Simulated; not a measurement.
Crystals of one structure type (CsCl type), relaxed and computed with PBEsol in a plane-wave PAW code.

```csv
crystal,a (Å),ΔH_f (eV/atom),"highest Γ mode, no LO–TO term (cm⁻¹)",B₀ by P(V) fit (GPa),K_Hill (GPa),Θ_D (K)
MoP,2.974,-0.48,214,255,255,595
ZrMo,3.299,0.07,203,161,162,212
TeMo,3.295,0.25,147,174,174,417
MoW,?,?,?,?,?,?
```

**Question.** What belongs in the gaps?

**Answer.** 
- MoW, a (Å): 3.142
- MoW, ΔH_f (eV/atom): -0.01
- MoW, highest Γ mode, no LO–TO term (cm⁻¹): 186
- MoW, B₀ by P(V) fit (GPa): 300
- MoW, K_Hill (GPa): 302
- MoW, Θ_D (K): 411

Constructed cells (a structure type filled with these elements, in neither database checked): MoP, CsCl type. Typed or built starts, not in the databases checked: ZrMo, CsCl type; TeMo, CsCl type; MoW, CsCl type. All cells were relaxed under the symmetry of their starts (and spin orders); stability against distortions was not tested throughout. Rows with no word on spin ran without spin polarisation. Scalar-relativistic: spin–orbit coupling is off unless named, which matters more the heavier the elements.

Potentials: the earlier of the program's two PAW sets. The files were generated under PBE; for other functionals the program regenerates the frozen cores, and for LDA and PBEsol the local potential too.

Formation energies count from the lowest solids of the elements computed at the same level, not from gases.
